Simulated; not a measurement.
CuCl:
```
CuCl
1.0
    1.84160     1.06325     3.00533
   -1.84160     1.06325     3.00533
    0.00000    -2.12650     3.00533
Cu Cl
1 1
Direct
  0.00859   0.00859   0.00859
  0.75842   0.75842   0.75842
```

Relaxed with LDA. Special points in fractions of this cell's reciprocal vectors: Γ (0.000, 0.000, 0.000); T (0.500, 0.500, 0.500); H2 (0.750, 0.250, 0.500); H0 (0.500, -0.250, 0.250); L (0.500, 0.000, 0.000); S0 (0.375, -0.375, 0.000); S2 (0.625, 0.000, 0.375); F (0.500, 0.000, 0.500).

Question: List the band energies nearest the valence-band maximum at these points for plane-wave PAW LDA.

Answer: In eV from the valence-band maximum; about four levels below and three above (degenerate sets whole), none deeper than 8.9 eV; points with the same levels are listed once.

| k | below | above |
|---|---|---|
| Γ | -1.98 -1.98 0.00 0.00 0.00 | 0.63 6.54 6.54 6.55 |
| T | -1.89 -1.89 -1.82 -0.75 -0.75 | 2.94 7.03 7.03 |
| H2 | -2.10 -1.76 -1.50 -1.08 | 5.00 5.71 7.56 |
| L | -1.90 -1.89 -1.82 -0.75 -0.75 | 2.94 7.03 7.03 |
| S0 | -1.89 -1.79 -1.38 -1.19 | 4.08 5.42 8.26 |
| F | -1.83 -1.75 -1.49 -1.49 | 3.22 4.51 9.26 |

Space group F-43m (zinc blende). Symmetry was held in the LDA relaxation; phonons on a q-mesh show no instability. No spin polarisation was allowed. Point labels and valley counts follow the cell and symmetry of the run, lower than the named group.

Potentials: the later of the program's two PAW sets.
